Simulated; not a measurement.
A run. Input:

Input:
```yaml
crystal:
  lattice:
    - [4.8628560262, 0.0, 0.0]
    - [0.0, 4.8628560262, 0.0]
    - [0.0, 0.0, 4.8628560262]
  atoms:
    - { symbol: La, position: [0.0, 0.0, 0.0] }
    - { symbol: Tl, position: [0.0, 0.5, 0.5] }
    - { symbol: Tl, position: [0.5, 0.0, 0.5] }
    - { symbol: Tl, position: [0.5, 0.5, 0.0] }
kpoints:
  mp_grid: { grid: [9, 9, 9] }
  band_path:
    path:
      - [[0.0, 0.0, 0.0], [0.0, 0.5, 0.0], [0.5, 0.5, 0.0], [0.0, 0.0, 0.0], [0.5, 0.5, 0.5], [0.0, 0.5, 0.0]]  # Γ-X-M-Γ-R-X
      - [[0.5, 0.5, 0.5], [0.5, 0.5, 0.0]]  # R-M
    npoints: 18
hamiltonian:
  xc: r2scan
  pseudopotentials: { kind: paw }
scf:
  n_extra_bands: 8
  convergence: { dr2_threshold: 0.0000000001 }
  occupations: { method: gaussian, width: 0.1 }
checkpoint: { write: metal.run }
output:
  forces: true
  stress: true
  eigenvalues: true
  cutoff_correction: 700 eV
  dos:
    e_range: [-15.0, 12.0]
    de: 0.05
    nscf_kmesh: { grid: [13, 13, 13] }
    projected: { site_lists: { cell: [La, Tl] } }
```

Output (shortened):

```
La: projections on atomic orbitals take those of the free atom [Kr 4d10] 4f0 5s2 5p6 5d1 6s2, of charge +0.00 (hamiltonian.pseudopotentials.projection_atoms) …
Pseudopotential: La, paw, valence charge 11
Pseudopotential: Tl, paw, valence charge 13
Functional definition: r2SCAN
Crystal: 4 atoms, lattice volume = 114.994 Å³
Basis set: ecut = 500 eV, 2945 PW (Γ), exchange–correlation on 144×144×144 points (64 copies of the dense FFT grid, shifted against one another)
Bands: 33, of which v1, the nominal top of the filled ones, is band 25 counted from 1 (24 counted from 0)
Symmetry: 48 space group operations
Space group: Pm-3m (ITA 221), of the structure as read, at distance tolerance 4.9e-5 Å
k-points: 35 of 729
SCF iter   1: F=—  HF=-40642.120876 eV  |F-HF|=—  |Δ(HF+E_count)|=         —  Δρ=9.07e-3  dr2=1.12e-1  dr2_τ=3.41e-2  ethr=1.77e-3  ⟨swp⟩=5.4  Hψ=4829  notcnv=0
preconditioner: auto → Kerker (q_TF=auto, 2.375 Å⁻¹)
SCF iter   2: F=—  HF=-40642.166256 eV  |F-HF|=—  |Δ(HF+E_count)|=   4.54e-2  Δρ=3.96e-3  dr2=2.96e-2  dr2_τ=1.36e-3  ethr=2.25e-4  ⟨swp⟩=2.1  Hψ=2501  notcnv=0  defer=77
SCF iter   3: F=—  HF=-40642.159842 eV  |F-HF|=—  |Δ(HF+E_count)|=   6.41e-3  Δρ=7.92e-4  dr2=1.51e-3  dr2_τ=6.02e-5  ethr=5.92e-5  ⟨swp⟩=2.5  Hψ=2157  notcnv=0  defer=77
SCF iter   4: F=—  HF=-40642.159984 eV  |F-HF|=—  |Δ(HF+E_count)|=   1.42e-4  Δρ=3.51e-4  dr2=2.64e-4  dr2_τ=4.72e-6  ethr=3.03e-6  ⟨swp⟩=2.1  Hψ=2137  notcnv=0  defer=76
SCF iter   5: F=—  HF=-40642.160038 eV  |F-HF|=—  |Δ(HF+E_count)|=   5.32e-5  Δρ=8.89e-5  dr2=1.75e-5  dr2_τ=2.43e-7  ethr=5.28e-7  ⟨swp⟩=2.0  Hψ=1939  notcnv=0  defer=74
SCF iter   6: F=—  HF=-40642.160035 eV  |F-HF|=—  |Δ(HF+E_count)|=   2.78e-6  Δρ=3.31e-5  dr2=2.08e-6  dr2_τ=3.31e-8  ethr=3.50e-8  ⟨swp⟩=2.0  Hψ=1953  notcnv=0  defer=74
SCF iter   7: F=—  HF=-40642.160038 eV  |F-HF|=—  |Δ(HF+E_count)|=   3.15e-6  Δρ=1.15e-5  dr2=4.80e-7  dr2_τ=1.79e-9  ethr=4.15e-9  ⟨swp⟩=2.5  Hψ=1645  notcnv=0  defer=73
SCF iter   8: F=—  HF=-40642.160038 eV  |F-HF|=—  |Δ(HF+E_count)|=   6.05e-8  Δρ=2.82e-6  dr2=1.52e-8  dr2_τ=2.52e-10  ethr=9.60e-10  ⟨swp⟩=2.0  Hψ=1299  notcnv=0  defer=73
SCF iter  10: F=-40642.160038 eV  HF=-40642.160038 eV  |F-HF|=6.55e-11  |Δ(HF+E_count)|=  3.35e-10  Δρ=1.88e-7  dr2=4.36e-11  dr2_τ=5.17e-12  ethr=1.00e-12  ⟨swp⟩=9.8  Hψ=4969  notcnv=0
SCF 1 converged in 10 iterations: F = -40642.160038 eV  dr2 = 4.36e-11
NSCF: frozen V_eff on 110 k-points
NSCF: frozen V_eff on 84 k-points
SCF converged after 10 iterations
Free energy (F): -40642.160038 eV
Harris-Foulkes:  -40642.160038 eV  (|F-HF|=6.55e-11)
Internal energy: -40642.150591 eV  (E = F + TS)
E sigma→0 (E₀):  -40642.155314 eV
Entropy (-TS):   -0.009447 eV (-2.362 meV/atom)
Estimated correction to a cutoff of 700 eV: -0.002320 eV
Fermi energy:    11.420793 eV
--- Per-component energies (eV) ---
  E_band       = -4.627556
  E_kinetic    = 1198.782486
  E_local      = -2909.285450  (includes V_loc(G=0)·N_el)
  E_nonlocal   = 1043.960677
  E_hartree    = 1077.881368
  E_xc         = -786.991748
  E_vxc        = -630.250014  (∫ρ·V_xc dr)
  E_paw        = -36017.025766  (= ΣΔE_a)
  E_vpaw       = -908.181528  (= ΣTr[D̂ρ^β])
  E_aug_tail   = 0.000055  (compensation charges beyond the density's cutoff)
  E_vtau       = 44.583262  (kinetic-family band-sum trace: ∫τ·v_τ [+ j·A + Jᵃ·Aᵃ] dr)
  E_ewald      = -4252.660008
  E_core_change = 3.187795  (= ΣΔE_core)
  E_smearing   = -0.009447  (= −TS)
  E_closure    = 0.000000  (closes the sum)
  Σ components = -40642.160038   (vs F -40642.160038, Δ=0.00e0)
  [band-id]    e_kinetic+e_local+e_nonlocal+2·e_hartree+e_vxc+e_vpaw+e_augmentation_tail+e_vtau = -4.627776   (vs E_band -4.627556, Δ=-2.20e-4)
--- Forces (eV/Å), atoms counted from 1 ---
  atom   1  La     0.00000000     0.00000000     0.00000000
  atom   2  Tl     0.00000000     0.00000000     0.00000000
  atom   3  Tl     0.00000000     0.00000000     0.00000000
  atom   4  Tl     0.00000000     0.00000000     0.00000000
  max |Σ_I F_I| component: 0.0 eV/Å
--- Stress (GPa, compression-positive) ---
        0.000067       0.000000       0.000000
        0.000000       0.000067       0.000000
        0.000000       0.000000       0.000067
  P = ⅓ Tr σ = 0.0001 GPa (0.001 kbar)
--- Band table (eV; the first three rows and the last of 35) ---
  k-point 0: bands = ["-22.6918", "-5.9835", "-5.9835", "-5.9835", "-0.9198", "-0.9198", "-0.9198", "-0.8966", "-0.7292", "-0.7292", "-0.4808", "-0.4808", "-0.4808", "-0.3052", "-0.3052", "-0.1076", "-0.0503", "-0.0503", "-0.0503", "1.7350", "7.0882", …
  k-point 1: bands = ["-22.6914", "-6.0017", "-5.9858", "-5.9858", "-0.9137", "-0.8962", "-0.8962", "-0.8779", "-0.7187", "-0.7103", "-0.4871", "-0.4730", "-0.4730", "-0.3174", "-0.3049", "-0.1210", "-0.0791", "-0.0791", "-0.0503", "1.8387", "6.7377", …
  k-point 2: bands = ["-22.6902", "-6.0470", "-5.9915", "-5.9915", "-0.8974", "-0.8283", "-0.8283", "-0.8257", "-0.6916", "-0.6574", "-0.5038", "-0.4535", "-0.4535", "-0.3544", "-0.3048", "-0.1597", "-0.1597", "-0.1592", "-0.0503", "2.1424", "5.9501", …
  k-point 34: bands = ["-22.6832", "-6.0563", "-6.0515", "-6.0515", "-0.7815", "-0.7646", "-0.7646", "-0.7567", "-0.6526", "-0.6526", "-0.6366", "-0.4387", "-0.4255", "-0.4255", "-0.4043", "-0.4043", "-0.1232", "-0.1232", "-0.1044", "5.0823", "5.3285", …
```

Cost: very roughly 40 core-seconds on shared cores.

The first step of the workflow began from a Materials Project structure, measured or hypothetical; the Crystallography Open Database files this formula in space group No. 221, but the cells were not matched. Whether it is the stable phase at ambient conditions was not checked. The cell was relaxed with r²SCAN under the symmetry of its start; whether a distortion lowers the energy is not shown. Scalar-relativistic: spin–orbit coupling is off unless named, which matters more the heavier the elements.

Potentials: the later of the program's two PAW sets.

The program is a plane-wave DFT code.
